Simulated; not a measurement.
Q: Monolayer W (buckled honeycomb, P-3m1 in the vacuum cell, 2 atoms) is relaxed with DFT-PBE with PAW potentials. What in-plane lattice and thickness result?

A: a = 3.091 Å; 1.70 Å between the outermost nuclei.

Electronic character: metallic. Work function: 4.08 eV. Gap with spin–orbit coupling: none. Highest zone-centre frequency: 30.6 meV. Dynamical stability at Γ: no clearly imaginary mode.

The layer was typed in or built on a layer type; whether it exists free-standing was not checked. The cell was relaxed with PBE under the symmetry of its start. The workflow began spin-polarised and lost its moments. Scalar-relativistic: spin–orbit coupling is off unless named, which matters more the heavier the elements.

Potentials: the later of the program's two PAW sets.
